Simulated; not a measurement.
Input:

Input:
```yaml
crystal:
  lattice:
    - [5.8149306085, 0.0, 0.0]
    - [0.0, 5.8149306085, 0.0]
    - [0.0, 0.0, 5.8149306085]
  atoms:
    - { symbol: Sn, position: [0.0, 0.0, 0.5] }
    - { symbol: Sn, position: [0.5, 0.0, 0.0] }
    - { symbol: Sn, position: [0.0, 0.5, 0.0] }
    - { symbol: As, position: [0.2839221643, 0.7160778357, 0.2839221643] }
    - { symbol: As, position: [0.7160778357, 0.7160778357, 0.7160778357] }
    - { symbol: As, position: [0.7160778357, 0.2839221643, 0.2839221643] }
    - { symbol: As, position: [0.2839221643, 0.2839221643, 0.7160778357] }
kpoints:
  mp_grid: { grid: [5, 5, 5] }
hamiltonian:
  xc: r2scan
  pseudopotentials: { kind: paw }
scf:
  occupations: { method: gaussian, width: 0.01 }
relax:
  f_tol: 0.01
  max_steps: 60
  cell: { stress_tol: 0.008 }
output: { eigenvalues: true }
```

Output (shortened):

```
Pseudopotential: Sn, paw, valence charge 14
Pseudopotential: As, paw, valence charge 15
Functional definition: r2SCAN
Crystal: 7 atoms, lattice volume = 196.623 Å³
Basis set: ecut = 500 eV, 4945 PW (Γ), exchange–correlation on 180×180×180 points (64 copies of the dense FFT grid, shifted against one another)
Bands: 62, of which v1, the nominal top of the filled ones, is band 51 counted from 1 (50 counted from 0)
Symmetry: 24 space group operations
Space group: P-43m (ITA 215), of the structure as read, at distance tolerance 5.8e-5 Å
k-points: 10 of 125 (time reversal used)
SCF iter   1: F=—  HF=-37574.697684 eV  |F-HF|=—  |Δ(HF+E_count)|=         —  Δρ=5.66e-3  dr2=9.54e-2  dr2_τ=1.27e-2  ethr=1.77e-3  ⟨swp⟩=6.4  Hψ=2362  notcnv=0  defer=3
preconditioner: auto → Resta (q_TF=auto, 2.446 Å⁻¹)
SCF iter   2: F=—  HF=-37574.699750 eV  |F-HF|=—  |Δ(HF+E_count)|=   2.07e-3  Δρ=2.55e-3  dr2=1.37e-2  dr2_τ=2.11e-4  ethr=9.35e-5  ⟨swp⟩=3.0  Hψ=1342  notcnv=0  defer=47
SCF iter   3: F=—  HF=-37574.699426 eV  |F-HF|=—  |Δ(HF+E_count)|=   3.25e-4  Δρ=1.00e-3  dr2=1.52e-3  dr2_τ=2.22e-5  ethr=1.34e-5  ⟨swp⟩=2.6  Hψ=748  notcnv=0  defer=47
SCF iter   4: F=—  HF=-37574.699632 eV  |F-HF|=—  |Δ(HF+E_count)|=   2.06e-4  Δρ=2.85e-4  dr2=1.71e-4  dr2_τ=2.00e-6  ethr=1.49e-6  ⟨swp⟩=2.1  Hψ=817  notcnv=0  defer=47
SCF iter   5: F=—  HF=-37574.699703 eV  |F-HF|=—  |Δ(HF+E_count)|=   7.13e-5  Δρ=5.19e-5  dr2=5.65e-6  dr2_τ=5.46e-8  ethr=1.68e-7  ⟨swp⟩=2.9  Hψ=1048  notcnv=0  defer=47
SCF iter   6: F=—  HF=-37574.699678 eV  |F-HF|=—  |Δ(HF+E_count)|=   2.53e-5  Δρ=2.70e-5  dr2=1.93e-6  dr2_τ=2.03e-8  ethr=5.54e-9  ⟨swp⟩=2.0  Hψ=1083  notcnv=0  defer=47
SCF iter   7: F=—  HF=-37574.699677 eV  |F-HF|=—  |Δ(HF+E_count)|=   1.25e-6  Δρ=6.90e-6  dr2=1.11e-7  dr2_τ=9.79e-10  ethr=1.89e-9  ⟨swp⟩=2.0  Hψ=1083  notcnv=0  defer=47
SCF iter   8: F=-37574.699677 eV  HF=-37574.699677 eV  |F-HF|=6.56e-9  |Δ(HF+E_count)|=   3.80e-8  Δρ=1.67e-6  dr2=8.71e-9  dr2_τ=4.74e-11  ethr=9.80e-11  ⟨swp⟩=10.6  Hψ=2719  notcnv=0
SCF 1 converged in 8 iterations: F = -37574.699677 eV  dr2 = 8.71e-9
relax step   1: F+E_penalty+E_count = -37574.69967673 eV  Δ(F+E_penalty+E_count) = +0.000e0 eV  max|allowed force component| = 2.143e-4 eV/Å  Δτ_max = 0.0000 Å  P = +0.021 GPa  Ω = 196.623 Å³  (8 SCF iters, dr2 threshold 1.00e-7 eV, accepted)
Crystal: 7 atoms, lattice volume = 196.900 Å³
iter 1 solved again at ethr=3.34e-8 eV; its pass at ethr=3.10e-3 eV (dr2=3.41e-5 eV) is discarded
SCF iter   1: F=—  HF=-37574.699559 eV  |F-HF|=—  |Δ(HF+E_count)|=         —  Δρ=1.18e-4  dr2=2.84e-5  dr2_τ=4.43e-5  ethr=3.34e-8  ⟨swp⟩=3.0  Hψ=2338  notcnv=0
preconditioner: auto → Resta (q_TF=auto, 2.445 Å⁻¹)
SCF iter   2: F=—  HF=-37574.699658 eV  |F-HF|=—  |Δ(HF+E_count)|=   9.87e-5  Δρ=6.80e-5  dr2=6.76e-6  dr2_τ=7.18e-8  ethr=2.78e-8  ⟨swp⟩=2.2  Hψ=819  notcnv=0
SCF iter   3: F=—  HF=-37574.699631 eV  |F-HF|=—  |Δ(HF+E_count)|=   2.71e-5  Δρ=3.27e-5  dr2=1.58e-6  dr2_τ=2.42e-8  ethr=6.63e-9  ⟨swp⟩=2.1  Hψ=858  notcnv=0
SCF iter   4: F=—  HF=-37574.699631 eV  |F-HF|=—  |Δ(HF+E_count)|=   2.89e-7  Δρ=4.00e-6  dr2=3.22e-8  dr2_τ=7.15e-10  ethr=1.55e-9  ⟨swp⟩=2.0  Hψ=1130  notcnv=0
SCF iter   5: F=—  HF=-37574.699631 eV  |F-HF|=—  |Δ(HF+E_count)|=   1.49e-8  Δρ=2.24e-6  dr2=1.08e-8  dr2_τ=1.06e-10  ethr=3.16e-11  ⟨swp⟩=2.0  Hψ=1130  notcnv=0
SCF iter   6: F=-37574.699631 eV  HF=-37574.699631 eV  |F-HF|=2.69e-10  |Δ(HF+E_count)|=   3.38e-9  Δρ=6.21e-7  dr2=1.07e-9  dr2_τ=1.21e-11  ethr=1.06e-12  ⟨swp⟩=4.0  Hψ=2476  notcnv=0
SCF 2 converged in 6 iterations: F = -37574.699631 eV  dr2 = 1.07e-9
relax step   2: F+E_penalty+E_count = -37574.69963110 eV  Δ(F+E_penalty+E_count) = +4.563e-5 eV  max|allowed force component| = 4.045e-3 eV/Å  Δτ_max = 0.0021 Å  P = -0.020 GPa  Ω = 196.900 Å³  energy of the carried Pulay correction = -1.837e-5 eV  (6 SCF …
Crystal: 7 atoms, lattice volume = 196.720 Å³
iter 1 solved again at ethr=1.93e-8 eV; its pass at ethr=3.10e-3 eV (dr2=1.97e-5 eV) is discarded
SCF iter   1: F=—  HF=-37574.699658 eV  |F-HF|=—  |Δ(HF+E_count)|=         —  Δρ=8.98e-5  dr2=1.61e-5  dr2_τ=2.33e-5  ethr=1.93e-8  ⟨swp⟩=2.7  Hψ=2397  notcnv=0
preconditioner: auto → Resta (q_TF=auto, 2.445 Å⁻¹)
SCF iter   2: F=—  HF=-37574.699697 eV  |F-HF|=—  |Δ(HF+E_count)|=   3.93e-5  Δρ=5.05e-5  dr2=3.44e-6  dr2_τ=3.78e-8  ethr=1.58e-8  ⟨swp⟩=2.0  Hψ=780  notcnv=0
SCF iter   3: F=—  HF=-37574.699677 eV  |F-HF|=—  |Δ(HF+E_count)|=   2.01e-5  Δρ=2.27e-5  dr2=7.26e-7  dr2_τ=1.28e-8  ethr=3.37e-9  ⟨swp⟩=2.3  Hψ=834  notcnv=0
SCF iter   4: F=—  HF=-37574.699677 eV  |F-HF|=—  |Δ(HF+E_count)|=   1.51e-7  Δρ=2.85e-6  dr2=1.57e-8  dr2_τ=3.52e-10  ethr=7.11e-10  ⟨swp⟩=2.0  Hψ=1130  notcnv=0
SCF iter   5: F=—  HF=-37574.699677 eV  |F-HF|=—  |Δ(HF+E_count)|=   5.41e-9  Δρ=1.50e-6  dr2=4.63e-9  dr2_τ=4.51e-11  ethr=1.54e-11  ⟨swp⟩=2.0  Hψ=1130  notcnv=0
SCF iter   6: F=—  HF=-37574.699677 eV  |F-HF|=—  |Δ(HF+E_count)|=   1.32e-9  Δρ=4.40e-7  dr2=5.18e-10  dr2_τ=5.53e-12  ethr=4.54e-12  ⟨swp⟩=2.0  Hψ=1130  notcnv=0
SCF iter   7: F=—  HF=-37574.699677 eV  |F-HF|=—  |Δ(HF+E_count)|=  2.76e-10  Δρ=9.59e-8  dr2=2.36e-11  dr2_τ=2.59e-13  ethr=1.00e-12  ⟨swp⟩=2.1  Hψ=807  notcnv=0
SCF iter   8: F=-37574.699677 eV  HF=-37574.699677 eV  |F-HF|=1.46e-11  |Δ(HF+E_count)|=    0.00e0  Δρ=1.90e-8  dr2=9.07e-13  dr2_τ=1.79e-14  ethr=1.00e-12  ⟨swp⟩=5.3  Hψ=2563  notcnv=0
SCF 3 converged in 8 iterations: F = -37574.699677 eV  dr2 = 9.07e-13
relax step   3: F+E_penalty+E_count = -37574.69967712 eV  Δ(F+E_penalty+E_count) = -3.874e-7 eV  max|allowed force component| = 2.086e-4 eV/Å  Δτ_max = 0.0005 Å  P = +0.002 GPa  Ω = 196.720 Å³  energy of the carried Pulay correction = -6.425e-6 eV  (8 SCF iters, accepted)
Crystal: 7 atoms, lattice volume = 196.720 Å³
iter 1 solved again at ethr=3.63e-7 eV; its pass at ethr=3.10e-3 eV (dr2=3.71e-4 eV) is discarded
SCF iter   1: F=—  HF=-37574.699698 eV  |F-HF|=—  |Δ(HF+E_count)|=         —  Δρ=1.69e-6  dr2=6.52e-9  dr2_τ=1.13e-9  ethr=3.63e-7  ⟨swp⟩=3.2  Hψ=3866  notcnv=0
preconditioner: auto → Resta (q_TF=auto, 2.445 Å⁻¹)
SCF iter   2: F=—  HF=-37574.699677 eV  |F-HF|=—  |Δ(HF+E_count)|=   2.06e-5  Δρ=9.13e-7  dr2=2.18e-9  dr2_τ=1.11e-9  ethr=6.39e-12  ⟨swp⟩=4.0  Hψ=1734  notcnv=0
SCF iter   3: F=—  HF=-37574.699677 eV  |F-HF|=—  |Δ(HF+E_count)|=  5.89e-10  Δρ=5.69e-7  dr2=7.57e-10  dr2_τ=1.47e-10  ethr=2.14e-12  ⟨swp⟩=2.2  Hψ=1134  notcnv=0
SCF iter   4: F=—  HF=-37574.699677 eV  |F-HF|=—  |Δ(HF+E_count)|=  1.82e-10  Δρ=3.73e-7  dr2=3.19e-10  dr2_τ=5.33e-11  ethr=1.00e-12  ⟨swp⟩=1.0  Hψ=620  notcnv=0
SCF iter   5: F=—  HF=-37574.699677 eV  |F-HF|=—  |Δ(HF+E_count)|=  7.28e-11  Δρ=2.48e-7  dr2=1.39e-10  dr2_τ=2.45e-11  ethr=1.00e-12  ⟨swp⟩=1.0  Hψ=620  notcnv=0
SCF iter   6: F=—  HF=-37574.699677 eV  |F-HF|=—  |Δ(HF+E_count)|=  7.28e-12  Δρ=1.85e-7  dr2=7.58e-11  dr2_τ=1.35e-11  ethr=1.00e-12  ⟨swp⟩=1.0  Hψ=620  notcnv=0
SCF iter   7: F=—  HF=-37574.699677 eV  |F-HF|=—  |Δ(HF+E_count)|=  1.46e-11  Δρ=1.14e-7  dr2=2.95e-11  dr2_τ=4.98e-12  ethr=1.00e-12  ⟨swp⟩=1.0  Hψ=620  notcnv=0
SCF iter   8: F=—  HF=-37574.699677 eV  |F-HF|=—  |Δ(HF+E_count)|=  7.28e-12  Δρ=9.16e-8  dr2=1.88e-11  dr2_τ=3.27e-12  ethr=1.00e-12  ⟨swp⟩=1.0  Hψ=620  notcnv=0
SCF iter   9: F=-37574.699677 eV  HF=-37574.699677 eV  |F-HF|=0.00e0  |Δ(HF+E_count)|=  7.28e-12  Δρ=1.15e-8  dr2=3.04e-13  dr2_τ=4.87e-14  ethr=1.00e-12  ⟨swp⟩=5.0  Hψ=2575  notcnv=0
SCF 4 converged in 9 iterations: F = -37574.699677 eV  dr2 = 3.04e-13
relax step   4: F+E_penalty+E_count = -37574.69967712 eV  Δ(F+E_penalty+E_count) = -1.455e-11 eV  max|allowed force component| = 2.085e-4 eV/Å  Δτ_max = 0.0000 Å  P = +0.002 GPa  Ω = 196.720 Å³  stress off target by 1.70e-3 GPa  SCF on the basis re-selected …
basis re-selected at this cell: Δ(F+E_penalty+E_count) = -1.455e-11 eV, ΔP = +0.000 GPa vs the last step
the relaxation is at rest under the 24 symmetry operations that the run kept from its start: a minimum is not shown …
SCF converged after 9 iterations
Stability not checked: this state was not tested for a lower state beside it, because too few of the mixer's solves of this state at the end of the SCF gave a …
Free energy (F): -37574.699677 eV
Harris-Foulkes:  -37574.699677 eV  (|F-HF|=0.00e0)
Internal energy: -37574.699677 eV  (E = F + TS)
E sigma→0 (E₀):  -37574.699677 eV
Fermi energy:    8.074972 eV
--- Per-component energies (eV) ---
  E_band       = -1465.811723
  E_kinetic    = 969.056992
  E_local      = -10803.512664  (includes V_loc(G=0)·N_el)
  E_nonlocal   = -2778.214039
  E_hartree    = 5987.671920
  E_xc         = -1417.036737
  E_vxc        = -646.174284  (∫ρ·V_xc dr)
  E_paw        = -19874.099101  (= ΣΔE_a)
  E_vpaw       = -219.668047  (= ΣTr[D̂ρ^β])
  E_aug_tail   = -0.000023  (compensation charges beyond the density's cutoff)
  E_vtau       = 37.356499  (kinetic-family band-sum trace: ∫τ·v_τ [+ j·A + Jᵃ·Aᵃ] dr)
  E_ewald      = -9654.942354
  E_core_change = -3.623671  (= ΣΔE_core)
  E_smearing   =  0.000000  (= −TS)
  E_closure    =  0.000000  (closes the sum)
  Σ components = -37574.699677   (vs F -37574.699677, Δ=0.00e0)
  [band-id]    e_kinetic+e_local+e_nonlocal+2·e_hartree+e_vxc+e_vpaw+e_augmentation_tail+e_vtau = -1465.811726   (vs E_band -1465.811723, Δ=-2.76e-6)
--- Forces (eV/Å), atoms counted from 1 ---
  atom   1  Sn     0.00000000     0.00000000     0.00000000
  atom   2  Sn     0.00000000     0.00000000     0.00000000
  atom   3  Sn     0.00000000     0.00000000     0.00000000
  atom   4  As     0.00020855    -0.00020855     0.00020855
  atom   5  As    -0.00020855    -0.00020855    -0.00020855
  atom   6  As    -0.00020855     0.00020855     0.00020855
  atom   7  As     0.00020855     0.00020855    -0.00020855
  max |Σ_I F_I| component: 1.11e-16 eV/Å
--- Stress (GPa, compression-positive) ---
        0.001699       0.000000       0.000000
        0.000000       0.001699       0.000000
        0.000000       0.000000       0.001699
  P = ⅓ Tr σ = 0.0017 GPa (0.017 kbar)
--- Band table (eV; the first three rows and the last of 10) ---
  k-point 0: bands = ["-28.0401", "-28.0401", "-28.0394", "-28.0394", "-28.0394", "-28.0378", "-28.0378", "-28.0378", "-28.0088", "-28.0088", "-28.0088", "-28.0086", "-28.0086", "-28.0065", "-28.0065", "-28.0065", "-27.9970", "-27.9942", "-27.9942", …
  k-point 1: bands = ["-28.0400", "-28.0399", "-28.0394", "-28.0393", "-28.0393", "-28.0380", "-28.0379", "-28.0379", "-28.0088", "-28.0088", "-28.0088", "-28.0086", "-28.0086", "-28.0065", "-28.0065", "-28.0065", "-27.9969", "-27.9943", "-27.9942", …
  k-point 2: bands = ["-28.0399", "-28.0396", "-28.0395", "-28.0391", "-28.0391", "-28.0384", "-28.0381", "-28.0381", "-28.0088", "-28.0087", "-28.0087", "-28.0087", "-28.0086", "-28.0066", "-28.0065", "-28.0065", "-27.9966", "-27.9946", "-27.9942", …
  k-point 9: bands = ["-28.0392", "-28.0392", "-28.0392", "-28.0390", "-28.0390", "-28.0387", "-28.0387", "-28.0386", "-28.0086", "-28.0086", "-28.0086", "-28.0086", "-28.0086", "-28.0067", "-28.0067", "-28.0067", "-27.9963", "-27.9945", "-27.9944", …
--- Relaxed structure (3 steps of the walk, 2 accepted, 1 SCFs on fresh bases) ---
  F+E_penalty+E_count = -37574.69967712 eV   max|allowed force component| = 2.085e-4 eV/Å   (the final SCF, on the basis selected at the relaxed cell)
  cell:  # Å, volume = 196.7197 Å³
    - [5.815886888032107, 0.0, 0.0]
    - [0.0, 5.815886888032107, 0.0]
    - [0.0, 0.0, 5.815886888032107]
  atoms:
    - { symbol: Sn, position: [0.0, 0.0, 0.5] }
    - { symbol: Sn, position: [0.5, 0.0, 0.0] }
    - { symbol: Sn, position: [0.0, 0.5, 0.0] }
    - { symbol: As, position: [0.2838744001858848, 0.7161255998141153, 0.2838744001858848] }
    - { symbol: As, position: [0.7161255998141153, 0.7161255998141153, 0.7161255998141153] }
    - { symbol: As, position: [0.7161255998141153, 0.2838744001858848, 0.2838744001858848] }
    - { symbol: As, position: [0.2838744001858848, 0.2838744001858848, 0.7161255998141153] }
```

Cost: about 100 core-seconds (a rough figure) on shared cores.

The workflow started from a Materials Project entry (that database holds measured and hypothetical structures alike); the Crystallography Open Database copy checked does not list it. Whether it is the stable phase at ambient conditions was not checked. The r²SCAN relaxation kept the symmetry of its start; its stability against distortions is not shown here. Spin–orbit coupling is left out wherever it is not named.

Potentials: the later of the program's two PAW sets.

The program is a plane-wave DFT code.
